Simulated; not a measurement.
Input:

Co2Si:
```
CELL_PARAMETERS angstrom
      3.40611     0.00000     0.00000
      0.00000     3.40611     0.00000
      0.00000     0.00000     5.69633
ATOMIC_POSITIONS crystal
  Co 0.00000 0.00000 0.00000
  Co 0.50000 0.50000 0.00000
  Co 0.50000 0.00000 0.34306
  Co 0.00000 0.50000 0.65694
  Si 0.50000 0.00000 0.73328
  Si 0.00000 0.50000 0.26672
```
Starting moments (μB, in the order of the atoms Co Co Co Co Si Si): 0.8 0.8 0.8 0.8 -0.1 -0.1.

This is the PBEsol-relaxed structure.

Q: All from the unnamed program at the PBEsol level (PAW), unless another level is named. Estimate the electronic character.

A: metallic (no gap).

Q: Predict the density of states at the Fermi level.

A: 1.5 states/eV per atom (mean over ±0.08 eV).

Q: What about the formation energy from the elements (no fitted shifts)?

A: -0.36 eV/atom.

Space group P4/nmm. A made-up cell: these elements were put on the sites of a structure type; neither database checked (COD, Materials Project) lists it. COD files the formula under space group No. 62, so this cell is another polymorph or a model. Whether it is the stable phase at ambient conditions was not checked. Symmetry was held in the PBEsol relaxation; whether a distortion lowers the energy is not shown. Magnetic state: ferromagnetic, chosen from 3 collinear starts compared on coarse meshes (ties went to the first, and starts can fall back to one state), not a proven ground state. The references are the lowest solids computed at this level, not always the standard phases.

Potentials: the earlier of the program's two PAW sets. The files were generated under PBE; for other functionals the program regenerates the frozen cores, and for LDA and PBEsol the local potential too.
